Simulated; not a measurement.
Input:

Input:
```yaml
crystal:
  lattice:
    - [3.1007537291, 0.0, 0.0]
    - [-1.5503768646, 2.6853315003, 0.0]
    - [0.0, 0.0, 12.301270238]
  atoms:
    - { symbol: Si, position: [0.6666666667, 0.3333333333, 0.25] }
    - { symbol: Si, position: [0.3333333333, 0.6666666667, 0.75] }
    - { symbol: Mo, position: [0.6666666667, 0.3333333333, 0.9066154055] }
    - { symbol: Mo, position: [0.3333333333, 0.6666666667, 0.0933845945] }
    - { symbol: Mo, position: [0.3333333333, 0.6666666667, 0.4066154055] }
    - { symbol: Mo, position: [0.6666666667, 0.3333333333, 0.5933845945] }
    - { symbol: C, position: [0.0, 0.0, 0.0] }
    - { symbol: C, position: [0.0, 0.0, 0.5] }
kpoints:
  mp_grid: { grid: [15, 15, 4] }
hamiltonian:
  xc: r2scan
  pseudopotentials: { paw: { folder: ./paw }, kind: paw }
scf:
  occupations: { method: gaussian, width: 0.05 }
relax:
  f_tol: 0.002
  max_steps: 60
  cell: { stress_tol: 0.015 }
output: { eigenvalues: true }
```

Output (shortened):

```
Pseudopotential: Si, paw, valence charge 4
Pseudopotential: Mo, paw, valence charge 14
Pseudopotential: C, paw, valence charge 4
Functional definition: r2SCAN
Crystal: 8 atoms, lattice volume = 102.427 Å³
Basis set: ecut = 500 eV, 2589 PW (Γ), exchange–correlation on 96×96×360 points (64 copies of the dense FFT grid, shifted against one another)
Bands: 44, of which v1, the nominal top of the filled ones, is band 36 counted from 1 (35 counted from 0)
Symmetry: 24 space group operations
Space group: P63/mmc (ITA 194), of the structure as read, at distance tolerance 4.7e-5 Å
k-points: 81 of 900
SCF 1 converged in 8 iterations: F = -21652.742536 eV  dr2 = 5.51e-8
relax step   1: F+E_penalty+E_count = -21652.74253649 eV  Δ(F+E_penalty+E_count) = +0.000e0 eV  max|allowed force component| = 1.691e-2 eV/Å  Δτ_max = 0.0000 Å  P = +0.049 GPa  Ω = 102.427 Å³  (8 SCF iters, dr2 threshold 1.00e-7 eV, accepted)
Crystal: 8 atoms, lattice volume = 102.474 Å³
SCF 2 converged in 5 iterations: F = -21652.743078 eV  dr2 = 2.01e-7
relax step   2: F+E_penalty+E_count = -21652.74307831 eV  Δ(F+E_penalty+E_count) = -5.418e-4 eV  max|allowed force component| = 1.592e-2 eV/Å  Δτ_max = 0.0003 Å  P = -0.001 GPa  Ω = 102.474 Å³  energy of the carried Pulay correction = -1.080e-5 eV  (5 SCF …
Crystal: 8 atoms, lattice volume = 102.423 Å³
SCF 3 converged in 6 iterations: F = -21652.743117 eV  dr2 = 7.40e-9
relax step   3: F+E_penalty+E_count = -21652.74311693 eV  Δ(F+E_penalty+E_count) = -3.862e-5 eV  max|allowed force component| = 8.696e-3 eV/Å  Δτ_max = 0.0014 Å  P = +0.066 GPa  Ω = 102.423 Å³  energy of the carried Pulay correction = +8.911e-7 eV  (6 SCF …
Crystal: 8 atoms, lattice volume = 102.472 Å³
SCF 4 converged in 5 iterations: F = -21652.743122 eV  dr2 = 6.80e-9
relax step   4: F+E_penalty+E_count = -21652.74312181 eV  Δ(F+E_penalty+E_count) = -4.877e-6 eV  max|allowed force component| = 2.028e-3 eV/Å  Δτ_max = 0.0005 Å  P = -0.029 GPa  Ω = 102.472 Å³  energy of the carried Pulay correction = -1.029e-5 eV  (5 SCF …
Crystal: 8 atoms, lattice volume = 102.460 Å³
SCF 5 converged in 5 iterations: F = -21652.743126 eV  dr2 = 1.05e-9
relax step   5: F+E_penalty+E_count = -21652.74312557 eV  Δ(F+E_penalty+E_count) = -3.762e-6 eV  max|allowed force component| = 9.331e-4 eV/Å  Δτ_max = 0.0001 Å  P = +0.006 GPa  Ω = 102.460 Å³  energy of the carried Pulay correction = -7.564e-6 eV  (5 SCF …
Crystal: 8 atoms, lattice volume = 102.460 Å³
SCF 6 converged in 6 iterations: F = -21652.743129 eV  dr2 = 2.72e-13
relax step   6: F+E_penalty+E_count = -21652.74312946 eV  Δ(F+E_penalty+E_count) = -3.893e-6 eV  max|allowed force component| = 9.451e-4 eV/Å  Δτ_max = 0.0000 Å  P = +0.006 GPa  Ω = 102.460 Å³  stress off target by 6.31e-3 GPa  SCF on the basis re-selected at …
SCF converged after 6 iterations
Stability not checked: this state was not tested for a lower state beside it, because too few of the mixer's solves of this state at the end of the SCF gave a …
Free energy (F): -21652.743129 eV
Harris-Foulkes:  -21652.743129 eV  (|F-HF|=1.46e-11)
Internal energy: -21652.737672 eV  (E = F + TS)
E sigma→0 (E₀):  -21652.740401 eV
Entropy (-TS):   -0.005457 eV (-0.682 meV/atom)
Fermi energy:    17.757916 eV
--- Per-component energies (eV) ---
  E_band       = -336.245808
  E_kinetic    = 1946.173100
  E_local      = -4785.432648  (includes V_loc(G=0)·N_el)
  E_nonlocal   = 683.653117
  E_hartree    = 1810.560873
  E_xc         = -884.310274
  E_vxc        = -1215.316463  (∫ρ·V_xc dr)
  E_paw        = -14152.465399  (= ΣΔE_a)
  E_vpaw       = -662.755583  (= ΣTr[D̂ρ^β])
  E_aug_tail   = 0.000114  (compensation charges beyond the density's cutoff)
  E_vtau       = 76.310815  (kinetic-family band-sum trace: ∫τ·v_τ [+ j·A + Jᵃ·Aᵃ] dr)
  E_ewald      = -6269.829337
  E_core_change = -1.087218  (= ΣΔE_core)
  E_smearing   = -0.005457  (= −TS)
  E_closure    =  0.000000  (closes the sum)
  Σ components = -21652.743129   (vs F -21652.743129, Δ=0.00e0)
--- Forces (eV/Å), atoms counted from 1 ---
  atom   1  Si     0.00000000     0.00000000     0.00000000
  atom   2  Si     0.00000000     0.00000000     0.00000000
  atom   3  Mo     0.00000000     0.00000000    -0.00094510
  atom   4  Mo     0.00000000     0.00000000     0.00094510
  atom   5  Mo     0.00000000     0.00000000    -0.00094510
  atom   6  Mo     0.00000000     0.00000000     0.00094510
  atom   7  C      0.00000000     0.00000000     0.00000000
  atom   8  C      0.00000000     0.00000000     0.00000000
  max |Σ_I F_I| component: 1.39e-17 eV/Å
--- Stress (GPa, compression-positive) ---
        0.006308       0.000000       0.000000
        0.000000       0.006308       0.000000
        0.000000       0.000000       0.005942
  P = ⅓ Tr σ = 0.0062 GPa (0.062 kbar)
--- Band table (eV; the first three rows and the last of 81) ---
  k-point 0: bands = ["-45.8891", "-45.8881", "-45.7924", "-45.7914", "-19.6249", "-19.5996", "-19.0425", "-19.0301", "-19.0301", "-19.0288", "-19.0288", "-19.0146", "-18.9492", "-18.9492", "-18.9479", "-18.9479", "3.6217", "3.9646", "6.2050", "7.1138", …
  k-point 1: bands = ["-45.8889", "-45.8883", "-45.7923", "-45.7916", "-19.6214", "-19.6035", "-19.0383", "-19.0299", "-19.0299", "-19.0290", "-19.0290", "-19.0185", "-18.9490", "-18.9490", "-18.9481", "-18.9481", "3.6640", "3.9042", "6.3311", "6.9643", …
  k-point 2: bands = ["-45.8886", "-45.8886", "-45.7919", "-45.7919", "-19.6126", "-19.6126", "-19.0295", "-19.0295", "-19.0295", "-19.0295", "-19.0283", "-19.0283", "-18.9485", "-18.9485", "-18.9485", "-18.9485", "3.7754", "3.7754", "6.6371", "6.6371", …
  k-point 80: bands = ["-45.7758", "-45.7758", "-45.7750", "-45.7750", "-19.4891", "-19.4891", "-19.4685", "-19.4685", "-19.4635", "-19.4635", "-19.2405", "-19.2405", "-19.0853", "-19.0853", "-19.0732", "-19.0732", "4.9676", "4.9676", "10.0427", "10.0427", …
--- Relaxed structure (5 steps of the walk, 5 accepted, 1 SCFs on fresh bases) ---
  F+E_penalty+E_count = -21652.74312946 eV   max|allowed force component| = 9.451e-4 eV/Å   (the final SCF, on the basis selected at the relaxed cell)
  cell:  # Å, volume = 102.4599 Å³
    - [3.106326888047504, 2.8919412166324122e-11, 0.0]
    - [-1.553163444048797, 2.6901579974933387, 0.0]
    - [0.0, -3.3435138088892213e-19, 12.261091056632239]
  atoms:
    - { symbol: Si, position: [0.6666666666666666, 0.33333333333333337, 0.25] }
    - { symbol: Si, position: [0.33333333333333326, 0.6666666666666666, 0.7500000000000001] }
    - { symbol: Mo, position: [0.6666666666666666, 0.33333333333333337, 0.9065278879062826] }
    - { symbol: Mo, position: [0.33333333333333326, 0.6666666666666666, 0.09347211209371761] }
    - { symbol: Mo, position: [0.33333333333333326, 0.6666666666666666, 0.40652788790628247] }
    - { symbol: Mo, position: [0.6666666666666666, 0.33333333333333337, 0.5934721120937178] }
    - { symbol: C, position: [0.0, 0.0, 0.0] }
    - { symbol: C, position: [0.0, 0.0, 0.5] }
```

Cost: roughly 6 core-minutes on shared cores.

Space group P6_3/mmc. The start of the workflow was typed in or built on a structure type; neither database checked (COD, Materials Project) lists it. Whether it is the stable phase at ambient conditions was not checked. Symmetry was held in the r²SCAN relaxation; its stability against distortions is not shown here. No spin polarisation was allowed. Scalar-relativistic: spin–orbit coupling is off unless named, which matters more the heavier the elements.

Potentials: the earlier of the program's two PAW sets. The files were generated under PBE; for other functionals the program regenerates the frozen cores, and for LDA and PBEsol the local potential too.

The program is a plane-wave DFT code.
